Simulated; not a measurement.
Pd:
```xyz
1
Lattice="0.0000 1.9714 1.9714 1.9714 0.0000 1.9714 1.9714 1.9714 0.0000" Properties=species:S:1:pos:R:3 pbc="T T T"
Pd     0.0000     0.0000     0.0000
```
The run started spin-polarised and ended ferromagnetic (18×18×18 k-mesh, Gaussian smearing of 0.1 eV).

Relaxed with PBE. Special points in fractions of this cell's reciprocal vectors: Γ (0.000, 0.000, 0.000); X (0.500, 0.000, 0.500); U (0.625, 0.250, 0.625); K (0.375, 0.375, 0.750); L (0.500, 0.500, 0.500); W (0.500, 0.250, 0.750).

Question: List the band energies nearest the Fermi level at these points for DFT-PBE with PAW potentials.

Answer: In eV from the Fermi level; about four levels below and, at some points, the first ones just above (degenerate sets whole), none deeper than 8.9 eV; … stands for higher levels left out; points with the same levels are listed once.

```
k                      below           above
---  -----------------------  --------------
Γ ↑  -2.76 -2.76 -2.76 -1.23 -1.23         …
X ↑        -5.13 -4.88 -0.13     0.17 0.17 …
U ↑  -3.97 -1.92 -0.96 -0.25               …
L ↑  -2.79 -2.79 -0.11 -0.11               …
W ↑  -4.12 -3.26 -3.26 -1.30          0.17 …
Γ ↓  -2.60 -2.60 -2.60 -1.10 -1.10         …
X ↓              -5.05 -4.75  0.00 0.36 0.36
U ↓  -3.86 -1.79 -0.84 -0.07               …
L ↓        -4.97 -2.66 -2.66     0.05 0.05 …
W ↓  -4.04 -3.12 -3.12 -1.19          0.36 …
```

Space group Fm-3m (fcc (Cu type)). The PBE relaxation kept the symmetry of its start. Spin order of the final state: ferromagnetic, the only order run, not a proven ground state. Real Pd is a paramagnet close to ferromagnetism. The small PBE moment (0.19 μB), and with it the ↑/↓ splitting, hangs on the settings: a run with a 14×14×14 mesh, 0.05 eV smearing and a slightly larger cell gave 0.46 μB. The cell computed holds one magnetic atom, so no antiferromagnetic order was within reach. Scalar-relativistic: spin–orbit coupling is off unless named, which matters more the heavier the elements.

Potentials: the earlier of the program's two PAW sets.
